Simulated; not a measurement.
TiC$_{2}$:
```xyz
3
Lattice="2.5985 0.0000 0.0000 -1.2992 2.2503 0.0000 0.0000 0.0000 4.1251" Properties=species:S:1:pos:R:3 pbc="T T T"
Ti     0.0000     0.0000     0.0000
C      0.0000     1.5002     2.2707
C      1.2992     0.7501     1.8544
```

Relaxed with PBEsol. Special points in fractions of this cell's reciprocal vectors: Γ (0.000, 0.000, 0.000); M (0.500, 0.000, 0.000); K (0.333, 0.333, 0.000); A (0.000, 0.000, 0.500); L (0.500, 0.000, 0.500); H (0.333, 0.333, 0.500).

Question: List the band energies nearest the Fermi level at these points for PBEsol (plane waves, PAW).

Answer: In eV from the Fermi level; about four levels below and three above (degenerate sets whole), none deeper than 8.9 eV; points with the same levels are listed once.

| k | below | above |
|---|---|---|
| Γ | -4.54 -4.35 -4.35 | 0.84 0.84 0.95 |
| M | -7.41 -7.25 -3.11 -2.36 | 1.36 1.50 3.82 |
| K | -5.47 -5.47 -0.16 -0.16 | 2.46 3.96 3.96 |
| A | -4.18 -4.18 -2.68 | 0.39 0.39 1.72 1.72 |
| L | -5.75 -5.33 -1.43 -0.14 | 2.48 3.17 4.53 |
| H | -4.81 -4.81 | 0.33 0.39 0.39 |

Space group P-3m1. The start of the workflow was typed in or built on a structure type; neither database checked (COD, Materials Project) lists it. Whether it is the stable phase at ambient conditions was not checked. The PBEsol relaxation kept the symmetry of its start; its stability against distortions is not shown here. No spin polarisation was allowed. Its formation energy is positive at this level, so the cell may be metastable or incomplete.

Potentials: the earlier of the program's two PAW sets. The files were generated under PBE; for other functionals the program regenerates the frozen cores, and for LDA and PBEsol the local potential too.
